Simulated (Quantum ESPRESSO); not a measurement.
Quadrupole interaction in LiCNO (changed cell)

```
CELL_PARAMETERS angstrom
      1.63577     0.94441     4.80967
     -1.63577     0.94441     4.80967
      0.00000    -1.88882     4.80967
ATOMIC_POSITIONS crystal
  Li 0.00785 0.00785 0.00785
  C  0.49677 0.49677 0.49677
  N  0.41417 0.41417 0.41417
  O  0.58123 0.58123 0.58123
```
The cell was made here from a computed Materials Project entry: strained by +1 % along the unique axis and by -0.5 % across it, atoms relaxed (PBE without dispersion, pw.x of a modified build of Quantum ESPRESSO, symmetry kept). The parent is LiCNO in R3m; whether this form has been observed was not checked. Stability against distortions was not tested.

Computed: field gradients by PBE PAW (JTH datasets; density from pw.x of Quantum ESPRESSO, gradients reconstructed from it by a script), 25 Ha, k-mesh 8×8×8 through Γ.

| site | site symmetry | Vzz (a.u.) | η_Q | ∣C_Q∣ (MHz) |
|---|---|---|---|---|
| Li (atom 1) | 3m | under 0.02 | – | under 0.19 (⁷Li) |
| C (atom 2) | 3m | -0.470 | 0.00 | – |
| N (atom 3) | 3m | -0.103 | 0.00 | 0.50 (¹⁴N) |
| O (atom 4) | 3m | 1.120 | 0.00 | 6.74 (¹⁷O) |

Quadrupole moments taken as inputs (sizes, barn, from the tables of PySCF and pymatgen): ⁷Li 0.0401, ¹⁴N 0.0204, ¹⁷O 0.0256.

Principal values are ordered |Vxx| ≤ |Vyy| ≤ |Vzz|, η = (Vxx − Vyy)/Vzz, and C_Q = eQVzz/h is given by its size. Cores are frozen. Against all-electron runs on small test molecules, this scheme's |Vzz| missed by +9 % on C, under 1 % on N, −2 to +6 % on O.
